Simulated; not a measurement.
### Question
GaCo (CsCl type, space group No. 221) is relaxed with PBEsol in a plane-wave PAW code. What lattice parameters of the conventional cell result?

### Answer
a = 2.840 Å.

Space group Pm-3m (CsCl type). The PBEsol relaxation kept the symmetry of its start; of distortions, only those at the zone centre were tested. The workflow began spin-polarised and lost its moments.

Potentials: the later of the program's two PAW sets.
